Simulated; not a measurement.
Consider the following.

SiO₂:
```
SiO2
1.0
    1.31219     0.75760     5.84512
   -1.31219     0.75760     5.84512
    0.00000    -1.51519     5.84512
Si O
1 2
Direct
  0.99999   0.99999   0.99999
  0.72867   0.72867   0.72867
  0.60465   0.60465   0.60465
```

This is the PBE-relaxed structure. Tensor components refer to the Cartesian frame of this cell.

Q: All from plane-wave PAW PBE, unless another level is named. Predict the formation energy from the elements (no fitted shifts).

A: -1694 meV/atom.

Q: What about the electron effective mass?

A: 0.33 along x (mₑ).

Q: What about the band gap?

A: 3.19 eV (indirect).

Q: Give the smallest direct gap on the standard path.

A: 3.84 eV.

Q: Give the valence-band maximum.

A: off the standard path, at k = (-0.083, 0.224, -0.417).

Space group R3m. A made-up cell: these elements were put on the sites of a structure type; neither database checked (COD, Materials Project) lists it. It is not the phase usual at ambient conditions (space group No. 92, 152, 154). The cell was relaxed with PBE under the symmetry of its start; whether a distortion lowers the energy is not shown. A crystal of weakly bound layers computed without a dispersion correction: the cell and the soft elastic constants depend strongly on that. The references are the lowest solids computed at this level, not always the standard phases (solids in place of the gases).

Potentials: the later of the program's two PAW sets.
